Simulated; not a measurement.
According to the unnamed program at the PBE level (PAW), RuSe$_{2}$ in the cubic phase (Pa-3; Ru on 4a, Se on 8c) relaxes to a = 5.998 Å. Ru has 6 nearest neighbours from 2.49 Å (octahedral); Se has 4 nearest neighbours from 2.49 Å (tetrahedral). Its formation energy from the elements is -0.42 eV/atom, with no fitted shifts.

It is gapped at this level: 0.26 eV (indirect). The valence maximum lies on the Γ–X line, 82 % of the way from Γ and the conduction minimum at Γ.

The workflow started from a Materials Project entry (that database holds measured and hypothetical structures alike); the Crystallography Open Database files this formula in space group No. 205, but the cells were not matched. Whether it is the stable phase at ambient conditions was not checked. Symmetry was held in the PBE relaxation; its stability against distortions is not shown here. The run is not spin-polarised. The references are the lowest solids computed at this level, not always the standard phases. Scalar-relativistic: spin–orbit coupling is off unless named, which matters more the heavier the elements.

Potentials: the later of the program's two PAW sets.
